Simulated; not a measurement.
C in P6₂22

Space group P6₂22 (No. 180); a = 2.605 Å, b = 2.605 Å, c = 2.800 Å, α = 90.00°, β = 90.00°, γ = 120.00°

| atom | site | symmetry | x | y | z |
|---|---|---|---|---|---|
| C | 3c | 222 | 0.5000 | 0.0000 | 0.0000 |

Problem. How many optical modes are there at Γ, of which symmetry, and which show in IR and Raman spectra?

Solution. Point group 622, 3 atoms in the primitive cell, 9 modes. Γ = A2 + B1 + B2 + 2E1 + E2. Acoustic: A2 + E1. IR active: E1. Raman active: E1 + E2. Silent: B1 + B2. (Labels as in phonopy's character tables, standard setting.)

Problem. Which tensor components does the point group allow?

Solution. 
```
Quantity                                                                               Result
------------------------  -------------------------------------------------------------------
Point group                                                                               622
Centre of inversion                                                                        no
Chiral (Sohncke) group                                                                    yes
Spontaneous polarisation                                                            forbidden
Dielectric tensor                                       2 independent; non-zero ε11, ε22, ε33
Piezoelectric tensor                                         1 independent; non-zero d14, d25
Elastic tensor            5 independent; non-zero C11, C12, C13, C22, C23, C33, C44, C55, C66
```

(Cartesian frame: a along x, b in the xy plane; Voigt indices.)

The structure was relaxed: PBE, not spin-polarised, no dispersion term. This is a model phase: the elements were set into a structure type, and it need not exist. By spglib and pymatgen, symprec 0.01 Å.
